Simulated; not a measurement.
V2NS2:
```
CELL_PARAMETERS angstrom
      3.07204     0.00000     0.00000
     -1.53602     2.66047     0.00000
      0.00000     0.00000    37.00000
ATOMIC_POSITIONS crystal
  S  0.33333 0.66667 0.42929
  V  0.66667 0.33333 0.47180
  N  0.00000 0.00000 0.50000
  V  0.33333 0.66667 0.52820
  S  0.66667 0.33333 0.57071
```
The layer is periodic in x and y and isolated along z.

Relaxed with PBE.

Task: All from the unnamed program at the PBE level (PAW), unless another level is named. Give the electronic character.

Result: metallic.

Task: Predict the work function.

Result: 5.36 eV.

Space group P-3m1 (M2XT2 MXene (fcc sites)-type). The layer was typed in or built on a layer type; whether it exists free-standing was not checked. Symmetry was held in the PBE relaxation; whether a distortion lowers the energy is not shown. The workflow began spin-polarised and lost its moments.

Potentials: the later of the program's two PAW sets.
